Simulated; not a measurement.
Input:

Input:
```yaml
crystal:
  lattice:
    - [5.4112627287, 0.0, 0.0]
    - [0.0, 3.4774686228, 0.0]
    - [0.0, 0.0, 5.834936313]
  atoms:
    - { symbol: Ni, position: [0.5057820262, 0.25, 0.6898435727] }
    - { symbol: Ni, position: [0.4942179738, 0.75, 0.3101564273] }
    - { symbol: Ni, position: [0.9942179738, 0.75, 0.1898435727] }
    - { symbol: Ni, position: [0.0057820262, 0.25, 0.8101564273] }
    - { symbol: Ge, position: [0.6897171643, 0.25, 0.0872950509] }
    - { symbol: Ge, position: [0.3102828357, 0.75, 0.9127049491] }
    - { symbol: Ge, position: [0.8102828357, 0.75, 0.5872950509] }
    - { symbol: Ge, position: [0.1897171643, 0.25, 0.4127049491] }
kpoints:
  mp_grid: { grid: [8, 12, 7] }
basis: { xc_grid: 2 }
hamiltonian:
  xc: pbe
  pseudopotentials: { paw: { folder: ./paw }, kind: paw }
scf:
  occupations: { method: gaussian, width: 0.05 }
relax:
  f_tol: 0.01
  max_steps: 60
  cell: { stress_tol: 0.015 }
output: { eigenvalues: true }
```

Output (shortened):

```
Pseudopotential: Ni, paw, valence charge 18
Pseudopotential: Ge, paw, valence charge 14
Functional definition: PBE
Crystal: 8 atoms, lattice volume = 109.799 Å³
Basis set: ecut = 420 eV, 2151 PW (Γ), exchange–correlation on 80×48×80 points (8 copies of the dense FFT grid, shifted against one another)
Bands: 77, of which v1, the nominal top of the filled ones, is band 64 counted from 1 (63 counted from 0)
Symmetry: 8 space group operations
Space group: Pnma (ITA 62), of the structure as read, at distance tolerance 4.8e-5 Å
k-points: 140 of 672
SCF 1 converged in 10 iterations: F = -40541.289951 eV  dr2 = 8.22e-8
relax step   1: F+E_penalty+E_count = -40541.28995068 eV  Δ(F+E_penalty+E_count) = +0.000e0 eV  max|allowed force component| = 1.362e-2 eV/Å  Δτ_max = 0.0000 Å  P = -0.021 GPa  Ω = 109.799 Å³  (10 SCF iters, dr2 threshold 1.00e-7 eV, accepted)
Crystal: 8 atoms, lattice volume = 109.811 Å³
SCF 2 converged in 6 iterations: F = -40541.290386 eV  dr2 = 1.73e-9
relax step   2: F+E_penalty+E_count = -40541.29038590 eV  Δ(F+E_penalty+E_count) = -4.352e-4 eV  max|allowed force component| = 1.168e-2 eV/Å  Δτ_max = 0.0017 Å  P = -0.022 GPa  Ω = 109.811 Å³  energy of the carried Pulay correction = -6.521e-6 eV  (6 SCF …
Crystal: 8 atoms, lattice volume = 109.838 Å³
Basis set: ecut = 420 eV, 2153 PW (Γ), exchange–correlation on 80×48×80 points (8 copies of the dense FFT grid, shifted against one another)
SCF 3 converged in 6 iterations: F = -40541.291044 eV  dr2 = 3.21e-8
relax step   3: F+E_penalty+E_count = -40541.29104431 eV  Δ(F+E_penalty+E_count) = -6.584e-4 eV  max|allowed force component| = 3.090e-3 eV/Å  Δτ_max = 0.0059 Å  P = +0.008 GPa  Ω = 109.838 Å³  energy of the carried Pulay correction = -2.023e-5 eV  (6 SCF …
Crystal: 8 atoms, lattice volume = 109.769 Å³
SCF 4 converged in 7 iterations: F = -40541.290738 eV  dr2 = 8.40e-10
relax step   4: F+E_penalty+E_count = -40541.29073808 eV  Δ(F+E_penalty+E_count) = +3.062e-4 eV  max|allowed force component| = 2.926e-2 eV/Å  Δτ_max = 0.0051 Å  P = +0.095 GPa  Ω = 109.769 Å³  energy of the carried Pulay correction = +1.574e-5 eV  (7 SCF …
Crystal: 8 atoms, lattice volume = 109.855 Å³
SCF 5 converged in 10 iterations: F = -40541.291082 eV  dr2 = 1.44e-12
relax step   5: F+E_penalty+E_count = -40541.29108202 eV  Δ(F+E_penalty+E_count) = -3.771e-5 eV  max|allowed force component| = 9.826e-4 eV/Å  Δτ_max = 0.0007 Å  P = -0.008 GPa  Ω = 109.855 Å³  energy of the carried Pulay correction = -2.898e-5 eV  (10 SCF iters, accepted)
Crystal: 8 atoms, lattice volume = 109.843 Å³
SCF 6 converged in 6 iterations: F = -40541.291105 eV  dr2 = 3.23e-10
relax step   6: F+E_penalty+E_count = -40541.29110494 eV  Δ(F+E_penalty+E_count) = -2.292e-5 eV  max|allowed force component| = 3.728e-4 eV/Å  Δτ_max = 0.0008 Å  P = +0.005 GPa  Ω = 109.843 Å³  energy of the carried Pulay correction = -2.262e-5 eV  (6 SCF …
Crystal: 8 atoms, lattice volume = 109.843 Å³
Basis set: ecut = 420 eV, 2153 PW (Γ), exchange–correlation on 72×48×80 points (8 copies of the dense FFT grid, shifted against one another)
SCF 7 converged in 10 iterations: F = -40541.291107 eV  dr2 = 8.04e-16
relax step   7: F+E_penalty+E_count = -40541.29110674 eV  Δ(F+E_penalty+E_count) = -1.798e-6 eV  max|allowed force component| = 3.575e-4 eV/Å  Δτ_max = 0.0000 Å  P = +0.006 GPa  Ω = 109.843 Å³  stress off target by 9.22e-3 GPa  SCF on the basis re-selected at …
SCF converged after 10 iterations
Stability not checked: this state was not tested for a lower state beside it, because too few of the mixer's solves of this state at the end of the SCF gave a …
Free energy (F): -40541.291107 eV
Harris-Foulkes:  -40541.291107 eV  (|F-HF|=7.28e-12)
Internal energy: -40541.287495 eV  (E = F + TS)
E sigma→0 (E₀):  -40541.289301 eV
Entropy (-TS):   -0.003612 eV (-0.451 meV/atom)
Fermi energy:    14.937760 eV
--- Per-component energies (eV) ---
  E_band       = -1637.968961
  E_kinetic    = 1740.007846
  E_local      = -19974.915685  (includes V_loc(G=0)·N_el)
  E_nonlocal   = 398.311316
  E_hartree    = 10307.748490
  E_xc         = -741.518774
  E_vxc        = -847.784976  (∫ρ·V_xc dr)
  E_paw        = -14684.346168  (= ΣΔE_a)
  E_vpaw       = -3569.088127  (= ΣTr[D̂ρ^β])
  E_aug_tail   = 0.003684  (compensation charges beyond the density's cutoff)
  E_ewald      = -17586.578203
  E_smearing   = -0.003612  (= −TS)
  E_closure    =  0.000000  (closes the sum)
  Σ components = -40541.291107   (vs F -40541.291107, Δ=0.00e0)
--- Forces (eV/Å), atoms counted from 1 ---
  atom   1  Ni     0.00023683     0.00000000     0.00006884
  atom   2  Ni    -0.00023683     0.00000000    -0.00006884
  atom   3  Ni    -0.00023683     0.00000000     0.00006884
  atom   4  Ni     0.00023683     0.00000000    -0.00006884
  atom   5  Ge    -0.00035746     0.00000000    -0.00015204
  atom   6  Ge     0.00035746     0.00000000     0.00015204
  atom   7  Ge     0.00035746     0.00000000    -0.00015204
  atom   8  Ge    -0.00035746     0.00000000     0.00015204
  max |Σ_I F_I| component: 1.73e-18 eV/Å
--- Stress (GPa, compression-positive) ---
        0.004243       0.000000       0.000000
        0.000000       0.009216       0.000000
        0.000000       0.000000       0.004762
  P = ⅓ Tr σ = 0.0061 GPa (0.061 kbar)
--- Band table (eV; the first three rows and the last of 140) ---
  k-point 0: bands = ["-88.5524", "-88.5506", "-88.5499", "-88.5480", "-48.9947", "-48.9890", "-48.9876", "-48.9748", "-48.9702", "-48.9639", "-48.9583", "-48.9552", "-48.9495", "-48.9464", "-48.9433", "-48.9425", "-9.7568", "-9.7443", "-9.7394", "-9.7357", …
  k-point 1: bands = ["-88.5523", "-88.5508", "-88.5496", "-88.5481", "-48.9945", "-48.9900", "-48.9863", "-48.9758", "-48.9694", "-48.9641", "-48.9581", "-48.9554", "-48.9493", "-48.9465", "-48.9433", "-48.9425", "-9.7561", "-9.7449", "-9.7392", "-9.7356", …
  k-point 2: bands = ["-88.5522", "-88.5512", "-88.5492", "-88.5482", "-48.9941", "-48.9913", "-48.9844", "-48.9777", "-48.9680", "-48.9646", "-48.9578", "-48.9559", "-48.9487", "-48.9469", "-48.9432", "-48.9427", "-9.7544", "-9.7466", "-9.7384", "-9.7358", …
  k-point 139: bands = ["-88.5501", "-88.5501", "-88.5501", "-88.5501", "-48.9863", "-48.9863", "-48.9863", "-48.9863", "-48.9580", "-48.9580", "-48.9580", "-48.9580", "-48.9510", "-48.9510", "-48.9510", "-48.9510", "-9.7410", "-9.7410", "-9.7410", "-9.7410", …
--- Relaxed structure (6 steps of the walk, 5 accepted, 1 SCFs on fresh bases) ---
  F+E_penalty+E_count = -40541.29110674 eV   max|allowed force component| = 3.575e-4 eV/Å   (the final SCF, on the basis selected at the relaxed cell)
  cell:  # Å, volume = 109.8426 Å³
    - [5.377634042392247, 0.0, 0.0]
    - [0.0, 3.4974291145071406, 1.283446260373887e-18]
    - [0.0, 2.1535283284338508e-18, 5.84023859505914]
  atoms:
    - { symbol: Ni, position: [0.5057894134006925, 0.24999999999999997, 0.690901084148284] }
    - { symbol: Ni, position: [0.4942105865993075, 0.75, 0.3090989158517157] }
    - { symbol: Ni, position: [0.9942105865993076, 0.75, 0.1909010841482842] }
    - { symbol: Ni, position: [0.00578941340069256, 0.24999999999999997, 0.8090989158517157] }
    - { symbol: Ge, position: [0.6902261030938374, 0.24999999999999997, 0.08835766306614225] }
    - { symbol: Ge, position: [0.30977389690616264, 0.75, 0.9116423369338577] }
    - { symbol: Ge, position: [0.8097738969061626, 0.75, 0.5883576630661422] }
    - { symbol: Ge, position: [0.19022610309383733, 0.24999999999999997, 0.4116423369338576] }
```

Cost: very roughly 13 core-minutes on shared cores.

The PBE relaxation kept the symmetry of its start. The run is not spin-polarised. Spin–orbit coupling is left out wherever it is not named.

Potentials: the earlier of the program's two PAW sets.

The program is a plane-wave DFT code.
